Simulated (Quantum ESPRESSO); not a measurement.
```
CELL_PARAMETERS angstrom
      4.21927     0.00000     0.00000
     -2.10963     3.65400     0.00000
      0.00000     0.00000     7.54706
ATOMIC_POSITIONS crystal
  Li 0.00000 0.00000 0.25000
  Li 0.00000 0.00000 0.75000
  Li 0.33333 0.66667 0.58360
  Li 0.66667 0.33333 0.41640
  Li 0.66667 0.33333 0.08360
  Li 0.33333 0.66667 0.91640
  P  0.33333 0.66667 0.25000
  P  0.66667 0.33333 0.75000
```
The cell comes from the Materials Project (a computed structure). It is Li3P in P6₃/mmc; whether this form has been observed was not checked. Stability against distortions was not tested.

A lattice sum over point charges, one formal value an element (Li +1, P -3), with no Sternheimer factor, costs far less than a self-consistent run. Taken along the main axis of each site's self-consistent tensor, it gives:

| site | V along that axis, point charges (a.u.) |
|---|---|
| Li1 (atoms 1, 2) | 0.070 |
| P (atoms 7, 8) | -0.002 |

Q: How do the values of PBE PAW (JTH datasets; density from pw.x of a modified build of Quantum ESPRESSO, gradients reconstructed from it by a script) compare?

A: 
| site | Vzz, PAW (a.u.) | PAW over point charges |
|---|---|---|
| Li1 | 0.033 | 0.5 |
| P | 0.133 | – |
  Cores are frozen. Against all-electron runs on small test molecules, this scheme's |Vzz| missed by +6 % on Li. P had no test against all-electron runs.
